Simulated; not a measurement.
Two inputs for CdSe with a Cd vacancy

Cell: a supercell of CdSe (wurtzite type, P6_3mc) built from an entry of the Crystallography Open Database (COD) (the entry's cell lengths or inner coordinates differ somewhat from later room-temperature determinations), with all atoms left at the host's positions.

```cif
data_structure
_symmetry_space_group_name_H-M 'P 1'
_symmetry_Int_Tables_number 1
_cell_length_a 8.6000
_cell_length_b 8.6000
_cell_length_c 14.0400
_cell_angle_alpha 90.000
_cell_angle_beta 90.000
_cell_angle_gamma 120.000
_cell_volume 899.28
loop_
_atom_site_label
_atom_site_type_symbol
_atom_site_fract_x
_atom_site_fract_y
_atom_site_fract_z
_atom_site_occupancy
Cd1 Cd 0.16667 0.33333 0.50000 1
Cd2 Cd 0.16667 0.83333 0.00000 1
Cd3 Cd 0.16667 0.83333 0.50000 1
Cd4 Cd 0.66667 0.33333 0.00000 1
Cd5 Cd 0.66667 0.33333 0.50000 1
Cd6 Cd 0.66667 0.83333 0.00000 1
Cd7 Cd 0.66667 0.83333 0.50000 1
Cd8 Cd 0.33333 0.16667 0.25000 1
Cd9 Cd 0.33333 0.16667 0.75000 1
Cd10 Cd 0.33333 0.66667 0.25000 1
Cd11 Cd 0.33333 0.66667 0.75000 1
Cd12 Cd 0.83333 0.16667 0.25000 1
Cd13 Cd 0.83333 0.16667 0.75000 1
Cd14 Cd 0.83333 0.66667 0.25000 1
Cd15 Cd 0.83333 0.66667 0.75000 1
Se16 Se 0.16667 0.33333 0.19250 1
Se17 Se 0.16667 0.33333 0.69250 1
Se18 Se 0.16667 0.83333 0.19250 1
Se19 Se 0.16667 0.83333 0.69250 1
Se20 Se 0.66667 0.33333 0.19250 1
Se21 Se 0.66667 0.33333 0.69250 1
Se22 Se 0.66667 0.83333 0.19250 1
Se23 Se 0.66667 0.83333 0.69250 1
Se24 Se 0.33333 0.16667 0.44250 1
Se25 Se 0.33333 0.16667 0.94250 1
Se26 Se 0.33333 0.66667 0.44250 1
Se27 Se 0.33333 0.66667 0.94250 1
Se28 Se 0.83333 0.16667 0.44250 1
Se29 Se 0.83333 0.16667 0.94250 1
Se30 Se 0.83333 0.66667 0.44250 1
Se31 Se 0.83333 0.66667 0.94250 1
```

Atoms are numbered from 1 in the order listed; like atoms form one site, named after its first atom.

Reference run. Computed with an electronic-structure code: DFT, PBE, plane waves and PAW, scalar-relativistic, collinear spin, 420 eV cutoff, Γ-centred 3×3×2 k-points, Fermi–Dirac smearing 0.01 eV, cell charge -1. Start moments as typed (μB): 0 0 0 0 0 0 0 0 0 0 0 0 0 0 0 0.5 0 0 0 0 0 0 0 0 0.5 0 0.5 0 0.5 0 0 by atom.

(1) The input is changed as follows: `kpoints.mp_grid.grid`: [3, 3, 2] → [2, 2, 1]. What happens to V_zz (10²¹ V/m²) and η?

## Answers

(1) 

```tsv
site	atom	V_zz reference	η reference	V_zz changed	η changed
Cd2	2	3.58	0.26	3.79	0.22
Cd3	3	2.82	0.09	2.96	0.08
Cd8	8	4.25	0.74	4.36	0.72
Cd15	15	2.49	0.00	2.78	0.00
Se16	16	-18.58	0.00	-17.50	0.00
Se17	17	-2.50	0.00	-2.13	0.00
Se18	18	2.16	0.91	1.96	0.82
Se19	19	-2.27	0.03	-1.98	0.08
Se24	24	-3.72	0.19	-3.19	0.19
Se25	25	-6.17	0.28	-8.20	0.40
Se30	30	-2.30	0.00	-1.75	0.00
Se31	31	-0.60	0.00	-1.01	0.00
```

The largest change of V_zz is on Se25, from -6.17 to -8.20. In per cent, |V_zz| changes by +2 to +12 on Cd, -24 to +33 on Se (all sites that start above 2). The table leaves out 3 of the 15 sites, with |V_zz| up to 3.84; their tensors move by 0.13 at most along any direction. The statements above cover all sites. The absolute magnetisation of the cell goes from 0.9 to 0.0 μB. SCF iterations: 19 and 20. New warnings: filled band counts differ across k points, seeded moment not kept. In the changed run the k-mesh is coarser than the standard one, so its values aren't converged ones.

On the reference run: The defect repeats with the cell of 31 atoms, so it feels its images: sites between two images don't show the values beside a lone defect, and zeros or small values of η there can come from the images' arrangement. Cd and Se carry a gradient in the pure host already, so the values there aren't the defect's effect alone. A uniform background compensates the cell's charge. The defect cell has no gap above 0.1 eV on its mesh, so the values can hang on the smearing and the k-mesh. Without spin–orbit coupling (the program notes it for Cd) the gradients can shift by some per cent, and by up to a factor of two, as the program warns. The neighbours have not yet relaxed around the defect (largest force 0.69 eV/Å), so a real crystal will differ.

Of two timed runs behind this (inputs of 31 atoms), the shorter took 71 s of wall time and the longer 5.8 min, on 4 threads of Arm Neoverse V1. Launch command: `dft run input.yaml --threads 4 --pin off --max-ram 10240MiB --backend cpu --events-out ev --progress --plain --runs-dir out`. The machines were shared, so the times are rough. The program was a development build.
